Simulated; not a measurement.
Input:

Input:
```yaml
crystal:
  lattice:
    - [2.9754939402, 0.0, 0.0]
    - [-1.4877469701, 2.576853341, 0.0]
    - [0.0, 0.0, 5.5686252617]
  atoms:
    - { symbol: Cd, position: [0.3333333333, 0.6666666667, 0.75] }
    - { symbol: Cd, position: [0.6666666667, 0.3333333333, 0.25] }
kpoints:
  mp_grid: { grid: [16, 16, 8] }
hamiltonian:
  xc: r2scan
  dispersion: d4
  pseudopotentials: { paw: { folder: ./paw }, kind: paw }
scf:
  occupations: { method: gaussian, width: 0.1 }
relax:
  f_tol: 0.01
  max_steps: 60
  cell: { stress_tol: 0.008 }
output: { eigenvalues: true }
```

Output (shortened):

```
Pseudopotential: Cd, paw, valence charge 20
Functional definition: r2SCAN
Crystal: 2 atoms, lattice volume = 42.697 Å³
Basis set: ecut = 500 eV, 1101 PW (Γ), exchange–correlation on 96×96×180 points (64 copies of the dense FFT grid, shifted against one another)
Bands: 24, of which v1, the nominal top of the filled ones, is band 20 counted from 1 (19 counted from 0)
Symmetry: 24 space group operations
Space group: P63/mmc (ITA 194), of the structure as read, at distance tolerance 3.5e-5 Å
k-points: 150 of 2048
iter 1 solved again at ethr=8.16e-4 eV; its pass at ethr=3.10e-3 eV (dr2=3.26e-1 eV) is discarded
SCF iter   1: F=—  HF=-16536.749631 eV  |F-HF|=—  |Δ(HF+E_count)|=         —  Δρ=2.66e-2  dr2=3.26e-1  dr2_τ=2.32e-2  ethr=8.16e-4  ⟨swp⟩=1.0  Hψ=18012  notcnv=0
preconditioner: auto → Kerker (q_TF=auto, 2.699 Å⁻¹)
SCF iter   2: F=—  HF=-16536.733339 eV  |F-HF|=—  |Δ(HF+E_count)|=   1.63e-2  Δρ=1.45e-2  dr2=9.57e-2  dr2_τ=1.98e-3  ethr=8.14e-4  ⟨swp⟩=2.6  Hψ=5902  notcnv=0
SCF iter   3: F=—  HF=-16536.774901 eV  |F-HF|=—  |Δ(HF+E_count)|=   4.16e-2  Δρ=5.29e-3  dr2=1.36e-2  dr2_τ=6.78e-4  ethr=2.39e-4  ⟨swp⟩=2.4  Hψ=6500  notcnv=0  defer=6
SCF iter   4: F=—  HF=-16536.782154 eV  |F-HF|=—  |Δ(HF+E_count)|=   7.25e-3  Δρ=1.65e-3  dr2=6.52e-4  dr2_τ=2.79e-5  ethr=3.41e-5  ⟨swp⟩=2.0  Hψ=5448  notcnv=0  defer=6
SCF iter   5: F=—  HF=-16536.782984 eV  |F-HF|=—  |Δ(HF+E_count)|=   8.30e-4  Δρ=2.76e-4  dr2=2.49e-5  dr2_τ=1.01e-6  ethr=1.63e-6  ⟨swp⟩=2.0  Hψ=5404  notcnv=0  defer=6
SCF iter   6: F=—  HF=-16536.783064 eV  |F-HF|=—  |Δ(HF+E_count)|=   8.06e-5  Δρ=7.12e-5  dr2=2.01e-6  dr2_τ=2.81e-8  ethr=6.23e-8  ⟨swp⟩=2.0  Hψ=6599  notcnv=0  defer=6
SCF iter   7: F=—  HF=-16536.783070 eV  |F-HF|=—  |Δ(HF+E_count)|=   5.45e-6  Δρ=2.55e-5  dr2=3.16e-7  dr2_τ=6.07e-9  ethr=5.04e-9  ⟨swp⟩=2.0  Hψ=5405  notcnv=0  defer=6
SCF iter   8: F=-16536.783071 eV  HF=-16536.783071 eV  |F-HF|=1.68e-8  |Δ(HF+E_count)|=   6.89e-7  Δρ=6.31e-6  dr2=1.86e-8  dr2_τ=2.57e-10  ethr=2.50e-10  ⟨swp⟩=6.1  Hψ=14807  notcnv=0
SCF 1 converged in 8 iterations: F = -16536.783071 eV  dr2 = 1.86e-8
relax step   1: F+E_penalty+E_count = -16536.78307053 eV  Δ(F+E_penalty+E_count) = +0.000e0 eV  max|allowed force component| = 2.544e-16 eV/Å  Δτ_max = 0.0000 Å  P = +0.065 GPa  Ω = 42.697 Å³  (8 SCF iters, dr2 threshold 1.00e-7 eV, accepted)
Crystal: 2 atoms, lattice volume = 42.738 Å³
iter 1 solved again at ethr=3.39e-8 eV; its pass at ethr=3.10e-3 eV (dr2=1.36e-5 eV) is discarded
SCF iter   1: F=—  HF=-16536.782804 eV  |F-HF|=—  |Δ(HF+E_count)|=         —  Δρ=2.04e-4  dr2=2.30e-5  dr2_τ=2.44e-4  ethr=3.39e-8  ⟨swp⟩=2.0  Hψ=16871  notcnv=0
preconditioner: auto → Kerker (q_TF=auto, 2.698 Å⁻¹)
SCF iter   2: F=—  HF=-16536.783104 eV  |F-HF|=—  |Δ(HF+E_count)|=   3.00e-4  Δρ=4.97e-5  dr2=1.13e-6  dr2_τ=1.55e-7  ethr=3.39e-8  ⟨swp⟩=2.1  Hψ=6642  notcnv=0
SCF iter   3: F=—  HF=-16536.783105 eV  |F-HF|=—  |Δ(HF+E_count)|=   1.02e-6  Δρ=3.52e-5  dr2=6.88e-7  dr2_τ=1.19e-8  ethr=1.50e-10  ⟨swp⟩=6.0  Hψ=14895  notcnv=0
SCF iter   4: F=—  HF=-16536.783105 eV  |F-HF|=—  |Δ(HF+E_count)|=   4.39e-7  Δρ=1.67e-5  dr2=1.76e-7  dr2_τ=5.99e-10  ethr=1.72e-9  ⟨swp⟩=2.2  Hψ=5156  notcnv=0
SCF iter   5: F=-16536.783105 eV  HF=-16536.783105 eV  |F-HF|=1.91e-9  |Δ(HF+E_count)|=   6.29e-8  Δρ=7.57e-6  dr2=2.90e-8  dr2_τ=5.38e-10  ethr=1.50e-10  ⟨swp⟩=4.1  Hψ=12074  notcnv=0
SCF 2 converged in 5 iterations: F = -16536.783105 eV  dr2 = 2.90e-8
relax step   2: F+E_penalty+E_count = -16536.78310525 eV  Δ(F+E_penalty+E_count) = -3.472e-5 eV  max|allowed force component| = 2.186e-16 eV/Å  Δτ_max = 0.0000 Å  P = -0.044 GPa  Ω = 42.738 Å³  energy of the carried Pulay correction = -4.017e-5 eV  (5 SCF …
Crystal: 2 atoms, lattice volume = 42.696 Å³
iter 1 solved again at ethr=6.52e-9 eV; its pass at ethr=3.10e-3 eV (dr2=2.61e-6 eV) is discarded
SCF iter   1: F=—  HF=-16536.783064 eV  |F-HF|=—  |Δ(HF+E_count)|=         —  Δρ=9.57e-5  dr2=5.10e-6  dr2_τ=6.11e-5  ethr=6.52e-9  ⟨swp⟩=2.1  Hψ=16881  notcnv=0
preconditioner: auto → Kerker (q_TF=auto, 2.699 Å⁻¹)
SCF iter   2: F=—  HF=-16536.783154 eV  |F-HF|=—  |Δ(HF+E_count)|=   9.06e-5  Δρ=2.90e-5  dr2=2.85e-7  dr2_τ=2.52e-8  ethr=6.52e-9  ⟨swp⟩=2.2  Hψ=6648  notcnv=0
SCF iter   3: F=—  HF=-16536.783154 eV  |F-HF|=—  |Δ(HF+E_count)|=   2.42e-7  Δρ=1.78e-5  dr2=1.69e-7  dr2_τ=5.79e-9  ethr=7.13e-10  ⟨swp⟩=2.6  Hψ=5834  notcnv=0
SCF iter   4: F=—  HF=-16536.783155 eV  |F-HF|=—  |Δ(HF+E_count)|=   1.54e-7  Δρ=8.31e-6  dr2=4.50e-8  dr2_τ=2.38e-10  ethr=4.22e-10  ⟨swp⟩=2.1  Hψ=5369  notcnv=0
SCF iter   5: F=-16536.783155 eV  HF=-16536.783155 eV  |F-HF|=3.64e-10  |Δ(HF+E_count)|=   1.78e-8  Δρ=3.74e-6  dr2=7.06e-9  dr2_τ=6.72e-11  ethr=3.31e-11  ⟨swp⟩=4.1  Hψ=12041  notcnv=0
SCF 3 converged in 5 iterations: F = -16536.783155 eV  dr2 = 7.06e-9
relax step   3: F+E_penalty+E_count = -16536.78315460 eV  Δ(F+E_penalty+E_count) = -4.936e-5 eV  max|allowed force component| = 5.320e-17 eV/Å  Δτ_max = 0.0000 Å  P = -0.001 GPa  Ω = 42.696 Å³  energy of the carried Pulay correction = -2.534e-7 eV  (5 SCF …
Crystal: 2 atoms, lattice volume = 42.696 Å³
iter 1 solved again at ethr=3.06e-9 eV; its pass at ethr=3.10e-3 eV (dr2=1.22e-6 eV) is discarded
SCF iter   1: F=—  HF=-16536.783151 eV  |F-HF|=—  |Δ(HF+E_count)|=         —  Δρ=8.56e-6  dr2=9.28e-9  dr2_τ=4.45e-8  ethr=3.06e-9  ⟨swp⟩=3.8  Hψ=23604  notcnv=0
preconditioner: auto → Kerker (q_TF=auto, 2.699 Å⁻¹)
SCF iter   2: F=—  HF=-16536.783151 eV  |F-HF|=—  |Δ(HF+E_count)|=   7.93e-9  Δρ=4.63e-6  dr2=3.98e-9  dr2_τ=4.41e-10  ethr=2.32e-11  ⟨swp⟩=2.7  Hψ=6231  notcnv=0
SCF iter   3: F=—  HF=-16536.783151 eV  |F-HF|=—  |Δ(HF+E_count)|=   1.88e-9  Δρ=1.02e-6  dr2=7.21e-10  dr2_τ=1.02e-11  ethr=9.96e-12  ⟨swp⟩=2.0  Hψ=4124  notcnv=0
SCF iter   4: F=—  HF=-16536.783151 eV  |F-HF|=—  |Δ(HF+E_count)|=  2.80e-10  Δρ=4.65e-7  dr2=4.76e-11  dr2_τ=2.89e-12  ethr=1.80e-12  ⟨swp⟩=2.1  Hψ=5353  notcnv=0
SCF iter   5: F=—  HF=-16536.783151 eV  |F-HF|=—  |Δ(HF+E_count)|=  5.46e-11  Δρ=7.40e-8  dr2=1.59e-12  dr2_τ=1.32e-13  ethr=1.19e-13 (applied; sched 1.00e-12)  ⟨swp⟩=2.0  Hψ=5407  notcnv=0
SCF iter   6: F=-16536.783151 eV  HF=-16536.783151 eV  |F-HF|=1.09e-11  |Δ(HF+E_count)|=  1.09e-11  Δρ=2.26e-8  dr2=1.38e-13  dr2_τ=4.69e-15  ethr=1.00e-12  ⟨swp⟩=4.5  Hψ=12157  notcnv=0
SCF 4 converged in 6 iterations: F = -16536.783151 eV  dr2 = 1.38e-13
relax step   4: F+E_penalty+E_count = -16536.78315125 eV  Δ(F+E_penalty+E_count) = +3.355e-6 eV  max|allowed force component| = 5.320e-17 eV/Å  Δτ_max = 0.0000 Å  P = -0.001 GPa  Ω = 42.696 Å³  stress off target by 2.34e-3 GPa  SCF on the basis re-selected at …
basis re-selected at this cell: Δ(F+E_penalty+E_count) = +3.355e-6 eV, ΔP = +0.000 GPa vs the last step
the relaxation is at rest under the 24 symmetry operations that the run kept from its start: a minimum is not shown …
SCF converged after 6 iterations
Free energy (F): -16536.783151 eV
Harris-Foulkes:  -16536.783151 eV  (|F-HF|=1.09e-11)
Internal energy: -16536.781936 eV  (E = F + TS)
E sigma→0 (E₀):  -16536.782544 eV
Entropy (-TS):   -0.001215 eV (-0.608 meV/atom)
Fermi energy:    14.908115 eV
--- Per-component energies (eV) ---
  E_band       = -829.738391
  E_kinetic    = 881.971802
  E_local      = -5884.306651  (includes V_loc(G=0)·N_el)
  E_nonlocal   = 238.791198
  E_hartree    = 2746.006535
  E_xc         = -298.352227
  E_vxc        = -435.732707  (∫ρ·V_xc dr)
  E_paw        = -8239.599174  (= ΣΔE_a)
  E_vpaw       = -1152.689535  (= ΣTr[D̂ρ^β])
  E_aug_tail   = 0.000015  (compensation charges beyond the density's cutoff)
  E_vtau       = 30.214414  (kinetic-family band-sum trace: ∫τ·v_τ [+ j·A + Jᵃ·Aᵃ] dr)
  E_ewald      = -5979.878799
  E_disp       = -0.285105  (pairwise vdW)
  E_core_change = -1.129529  (= ΣΔE_core)
  E_smearing   = -0.001215  (= −TS)
  E_closure    = 0.000000  (closes the sum)
  Σ components = -16536.783151   (vs F -16536.783151, Δ=0.00e0)
  [band-id]    e_kinetic+e_local+e_nonlocal+2·e_hartree+e_vxc+e_vpaw+e_augmentation_tail+e_vtau = -829.738393   (vs E_band -829.738391, Δ=-1.91e-6)
--- Forces (eV/Å), atoms counted from 1 ---
  atom   1  Cd     0.00000000     0.00000000     0.00000000
  atom   2  Cd     0.00000000     0.00000000     0.00000000
  max |Σ_I F_I| component: 1.85e-17 eV/Å
--- Stress (GPa, compression-positive) ---
       -0.000527       0.000000       0.000000
        0.000000      -0.000527       0.000000
        0.000000       0.000000      -0.002343
  P = ⅓ Tr σ = -0.0011 GPa (-0.011 kbar)
--- Band table (eV; the first three rows and the last of 150) ---
  k-point 0: bands = ["-91.2455", "-91.2440", "-51.3885", "-51.3657", "-51.3378", "-51.3378", "-51.3353", "-51.3353", "4.4528", "4.7587", "5.1377", "5.1377", "5.1945", "5.1945", "5.5790", "5.6519", "5.6519", "5.9276", "5.9276", "11.7653", "11.8409", …
  k-point 1: bands = ["-91.2455", "-91.2441", "-51.3877", "-51.3666", "-51.3377", "-51.3377", "-51.3354", "-51.3354", "4.4642", "4.7469", "5.1363", "5.1363", "5.1897", "5.1897", "5.6659", "5.6659", "5.6795", "5.9199", "5.9199", "10.3822", "13.3851", …
  k-point 2: bands = ["-91.2454", "-91.2445", "-51.3852", "-51.3691", "-51.3374", "-51.3374", "-51.3356", "-51.3356", "4.4969", "4.7133", "5.1347", "5.1347", "5.1770", "5.1770", "5.7039", "5.7039", "5.8968", "5.8968", "5.9806", "9.1326", "15.1163", "23.1101", …
  k-point 149: bands = ["-91.2397", "-91.2397", "-51.3812", "-51.3812", "-51.3743", "-51.3743", "-51.3669", "-51.3669", "4.9127", "4.9127", "5.1191", "5.1191", "5.3029", "5.3029", "5.4996", "5.4996", "5.9197", "5.9197", "15.2211", "15.2211", "16.8756", …
--- Relaxed structure (3 steps of the walk, 3 accepted, 1 SCFs on fresh bases) ---
  F+E_penalty+E_count = -16536.78315125 eV   max|allowed force component| = 5.320e-17 eV/Å   (the final SCF, on the basis selected at the relaxed cell)
  cell:  # Å, volume = 42.6957 Å³
    - [2.979004939768896, 0.0, 0.0]
    - [-1.489502469884448, 2.5798939558391956, 0.0]
    - [0.0, 0.0, 5.555339093911335]
  atoms:
    - { symbol: Cd, position: [0.33333333333333337, 0.6666666666666667, 0.75] }
    - { symbol: Cd, position: [0.6666666666666667, 0.33333333333333337, 0.25] }
```

Cost: around 70 core-seconds (rough) on shared cores.

Space group P6_3/mmc (hcp (Mg type)). The cell was relaxed with r²SCAN+D4 under the symmetry of its start. The pairwise dispersion correction was not fitted to metals. Spin–orbit coupling is left out wherever it is not named.

Potentials: the earlier of the program's two PAW sets. The files were generated under PBE; for other functionals the program regenerates the frozen cores, and for LDA and PBEsol the local potential too.

The program is a plane-wave DFT code.
